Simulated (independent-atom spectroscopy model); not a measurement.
Simulated: refractive index n = 1 − δ + i β from Henke atomic scattering factors, independent atoms; the tables cover 30 eV to 30 keV.

The intended calculation: Li₃Fe₂SnO₆, density 4.749 g/cm³, photon energy 9251.7 eV.

Question: The run returned δ = 1.054e-06 and β = 6.405e-08. What was wrong with the input?

Answer: The density was typed ten times too small, and δ and β scale with it. The sound input gives δ = 1.054e-05 and β = 6.405e-07. The typed input was:

```yaml
formula: Li3Fe2SnO6
density: 0.4749   # g/cm3
photon_energy: 9251.7   # eV
```
